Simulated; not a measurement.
**Settings compared: HfBrN**

The input file (plane waves):

```yaml
crystal:
  lattice:
    - [4.12364, 0.0, 0.0]
    - [0.0, 3.567077, 0.0]
    - [0.0, 0.0, 8.658993]
  atoms:
    - { symbol: Br, position: [0.25, 0.25, 0.3393] }
    - { symbol: Br, position: [0.75, 0.75, 0.6607] }
    - { symbol: "N", position: [0.25, 0.25, 0.959] }
    - { symbol: "N", position: [0.75, 0.75, 0.041] }
    - { symbol: Hf, position: [0.25, 0.75, 0.1] }
    - { symbol: Hf, position: [0.75, 0.25, 0.9] }
  symmetry: { tolerance: 0.0003 }
kpoints:
  mp_grid: { grid: [5, 5, 2], shift: [0, 0, 0] }
magnetization:
  spin_polarized: false
scf:
  occupations: { method: fermi_dirac }
hamiltonian:
  pseudopotentials: { kind: paw }
  xc: pbe
basis:
  ecutwfc: 420
output:
  forces: true
  stress: true
  eigenvalues: true
```

Run with:

```bash
dft run input.yaml --threads 1 --pin off --max-ram 2560MiB --backend cpu --events-out ev --progress --plain --runs-dir out
```

Origin of the cell: a database entry, scaled a little.

The smearing width isn't typed, so it takes its default of 0.1 eV.

Output of this run (shortened):

```
Pseudopotentials: kind: paw
Pseudopotential: Br, paw, valence charge 7, recommended cutoff 420 eV (normal), Br.paw
Pseudopotential: N, paw, valence charge 5, recommended cutoff 420 eV (normal), N.paw
Pseudopotential: Hf, paw, valence charge 26, recommended cutoff 420 eV (normal), Hf.paw
Functional definition: PBE
  exchange = pbe_x(kappa = kappa, mu = beta*pi^2/3)
  correlation = pbe_c(beta = beta)
Crystal: 6 atoms, lattice volume = 127.368 Å³
Basis set: ecut = 420 eV, 2443 PW (Γ), exchange–correlation on 60×48×120 points (8 copies of the dense FFT grid, shifted against one another)
Bands: 46, of which v1, the nominal top of the filled ones, is band 38 counted from 1 (37 counted from 0)
Symmetry: 8 space group operations
Space group: Pmmn (ITA 59), of the structure as read, at distance tolerance 1.5e-3 Å
[… 7 lines left out …]
Initial density: superposition of atomic densities (neutral atoms: chi_scale 0, normalization atom), corrected by the library's trained network
Functional: x = pbe(κ = 0.804, μ = 0.219515), c = pbe(β = 0.066725)
SCF iter   1: F=—  HF=-37786.958089 eV  Δρ=1.40e-3  dr2=9.10e-4
SCF iter   2: F=—  HF=-37786.959159 eV  Δρ=7.83e-4  dr2=4.28e-4
SCF iter   3: F=—  HF=-37786.959865 eV  Δρ=2.54e-4  dr2=1.15e-4
SCF iter   4: F=—  HF=-37786.959861 eV  Δρ=7.63e-5  dr2=1.41e-5
SCF iter   5: F=—  HF=-37786.959834 eV  Δρ=5.06e-5  dr2=3.79e-6
SCF iter   6: F=—  HF=-37786.959834 eV  Δρ=1.07e-5  dr2=1.27e-7
SCF iter   7: F=-37786.959835 eV  HF=-37786.959835 eV  Δρ=2.72e-6  dr2=1.12e-8
SCF 1 converged in 7 iterations: F = -37786.959835 eV  dr2 = 1.12e-8
SCF converged after 7 iterations
Free energy (F): -37786.959835 eV
Harris-Foulkes:  -37786.959835 eV  (|F-HF|=6.97e-9)
Internal energy: -37786.959829 eV  (E = F + TS)
E sigma→0 (E₀):  -37786.959832 eV
Entropy (-TS):   -0.000006 eV (-0.001 meV/atom)
Fermi energy:    9.679708 eV
--- Per-component energies (eV) ---
  E_band       = -446.548043
  E_kinetic    = 1370.791260
  E_local      = -21898.404126  (includes V_loc(G=0)·N_el)
  E_nonlocal   = -2254.496823
  E_hartree    = 10220.348142
  E_xc         = -1249.054757
  E_vxc        = -891.996398  (∫ρ·V_xc dr)
  E_paw        = -18602.326681  (= ΣΔE_a)
  E_vpaw       = 2786.865271  (= ΣTr[D̂ρ^β])
  E_aug_tail   = 0.000187  (compensation charges beyond the density's cutoff)
  E_ewald      = -5373.817031
  E_smearing   = -0.000006  (= −TS)
  Σ components = -37786.959835   (vs F -37786.959835, Δ=0.00e0)
--- Forces (eV/Å), atoms counted from 1 ---
  atom   1  Br     0.000000     0.000000     0.005991
  atom   2  Br     0.000000     0.000000    -0.005991
  atom   3  N      0.000000     0.000000     0.406998
  atom   4  N      0.000000     0.000000    -0.406998
  atom   5  Hf     0.000000     0.000000    -0.191184
  atom   6  Hf     0.000000     0.000000     0.191184
  max |Σ_I F_I| component: 2.78e-17 eV/Å
--- Stress (GPa, compression-positive) ---
        2.232721       0.000000       0.000000
        0.000000       0.437317       0.000000
        0.000000       0.000000       0.888937
  P = ⅓ Tr σ = 1.1863 GPa (11.863 kbar)
```

The same input was run again with these changes:

1. `scf.convergence.dr2_threshold` default → 0.0001
2. `hamiltonian.dispersion` default → d3bj; `scf.eigensolver.kind` default → davidson; `basis.precision` default → f64; `basis.ecutrho_ratio` default → 12
3. `basis.ecutwfc` 420 → "200 eV"; `hamiltonian.xc` pbe → lda; `kpoints.mp_grid.grid` [5, 5, 2] → [2, 2, 1]
4. `crystal.lattice` scaled; `scf.max_iter` default → 60

| run | end | SCF iterations | P (GPa) | max force component (eV/Å) | moment (μB) | ΔE(σ→0) (meV/atom) |
| --- | --- | --- | --- | --- | --- | --- |
| base | converged | 7 | 1.19 | 0.407 | – | 0 |
| 1 | converged | 6 | 1.19 | 0.407 | – | 0.00 |
| 2 | converged | 7 | -0.86 | 0.404 | – | – |
| 3 | converged | 8 | -3.86 | 0.585 | – | – |
| 4 | converged | 9 | 960.12 | 36.640 | – | – |

Energies are compared only where functional, datasets, charge and starting cell are the same.

Not properties of the system: run 3 (too coarse or loose: `basis.ecutwfc` = "200 eV", `kpoints.mp_grid.grid` = [2, 2, 1]), run 4 (a lattice far too small).

Caveats of the base run: no spin-orbit coupling, though heavy elements are present.

Run 1: the SCF threshold is loose for forces.
Run 3: the cutoff lies below the datasets' advice.

Time of the base run: 6.1 s on 1 thread of Intel(R) Xeon(R) Platinum 8259CL CPU @ 2.50GHz (Skylake/Cascade Lake), on a shared host, peak memory 0.47 GiB, from the program's own first density.
